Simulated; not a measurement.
Task: AlN (rock salt, Fm-3m) is relaxed with DFT-PBEsol with PAW potentials. What lattice parameters of the conventional cell result?

Result: a = 4.045 Å.

Task: Is it a metal or does it have a gap at this level?

Result: A gap of 4.55 eV, indirect.

This is a known high-pressure phase of the composition, computed here at zero pressure and temperature. Symmetry was held in the PBEsol relaxation; its stability against distortions is not shown here.

Potentials: the later of the program's two PAW sets.
